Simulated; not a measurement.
BAsO₄:
```
BAsO4
1.0
   -2.24300     2.24300     3.40617
    2.24300    -2.24300     3.40617
    2.24300     2.24300    -3.40617
B As O
1 1 4
Cartesian
  2.24300   0.00000   1.70309
  0.00000   0.00000   0.00000
  0.70826   1.23566  -0.90275
 -1.00733   1.53474   4.30892
  1.53474   1.00733   2.50342
  3.25033   0.70826   0.90275
```

Relaxed with r²SCAN. Special points in fractions of this cell's reciprocal vectors: Γ (0.000, 0.000, 0.000); X (0.000, 0.000, 0.500); P (0.250, 0.250, 0.250); N (0.000, 0.500, 0.000); M (0.500, 0.500, -0.500); S (0.358, 0.642, -0.358); S0 (-0.358, 0.358, 0.358); R (-0.217, 0.217, 0.500); G (0.500, 0.500, -0.217).

Task: List the band energies nearest the valence-band maximum at these points for r²SCAN (plane waves, PAW).

Result: In eV from the valence-band maximum; about four levels below and three above (degenerate sets whole), none deeper than 8.9 eV; points with the same levels are listed once.

```json
[
 {"k": "Γ", "below": "-0.72 -0.72 -0.51 -0.51 -0.48", "above": "5.52 8.56 10.78 10.78"},
 {"k": "X", "below": "-0.68 -0.29 -0.26 -0.26", "above": "6.74 9.56 9.82"},
 {"k": "P", "below": "-0.69 -0.44 -0.37 -0.27", "above": "6.74 9.47 9.73"},
 {"k": "N", "below": "-1.16 -0.85 -0.30 0.00", "above": "6.66 9.43 9.77"},
 {"k": "M", "below": "-2.00 -2.00 -1.71 -0.02 -0.02", "above": "7.34 9.19 9.25 9.25"},
 {"k": "S", "below": "-1.36 -0.95 -0.18 -0.11", "above": "7.08 8.89 9.45"},
 {"k": "R", "below": "-0.86 -0.64 -0.21 -0.17", "above": "6.92 9.18 9.74"}
]
```

Space group I-4. The first step of the workflow began from a Materials Project structure, measured or hypothetical; the Crystallography Open Database files this formula in space group No. 82, but the cells were not matched. Its standing as an ambient phase is unchecked. Symmetry was held in the r²SCAN relaxation; its stability against distortions is not shown here. Spin–orbit coupling is left out wherever it is not named.

Potentials: the later of the program's two PAW sets.
